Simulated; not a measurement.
ZrS₂:
```yaml
crystal:
  lattice:
    - [3.68035, 0.00000, 0.00000]
    - [-1.84018, 3.18728, 0.00000]
    - [0.00000, 0.00000, 5.93342]
  atoms:
    - { symbol: Zr, position: [0.00000, 0.00000, 0.00000] }
    - { symbol: S, position: [0.33333, 0.66667, 0.24241] }
    - { symbol: S, position: [0.66667, 0.33333, 0.75759] }
```

Relaxed with r²SCAN+D4. Special points in fractions of this cell's reciprocal vectors: Γ (0.000, 0.000, 0.000); M (0.500, 0.000, 0.000); K (0.333, 0.333, 0.000); A (0.000, 0.000, 0.500); L (0.500, 0.000, 0.500); H (0.333, 0.333, 0.500).

List the band energies nearest the valence-band maximum at these points for r²SCAN+D4 in a plane-wave PAW code.

In eV from the valence-band maximum; about four levels below and three above (degenerate sets whole), none deeper than 8.9 eV; points with the same levels are listed once.

```
k                          below           above
-  -----------------------------  --------------
Γ  -2.97 -2.97 -0.16 -0.16 -0.03  1.85 1.85 2.74
M        -2.62 -2.48 -1.84 -1.32  1.43 3.58 3.88
K  -3.44 -3.44 -2.11 -2.11 -1.51  2.50 3.51 3.51
A  -2.93 -2.93 -1.76 -0.29 -0.29  1.81 1.81 3.11
L        -2.76 -2.33 -1.07 -0.83  1.26 3.57 3.88
H        -3.15 -2.03 -1.86 -1.86  2.61 3.23 3.23
```

Space group P-3m1 (CdI2 type). Symmetry was held in the r²SCAN+D4 relaxation. The run is not spin-polarised. Spin–orbit coupling is left out wherever it is not named.

Potentials: the later of the program's two PAW sets.
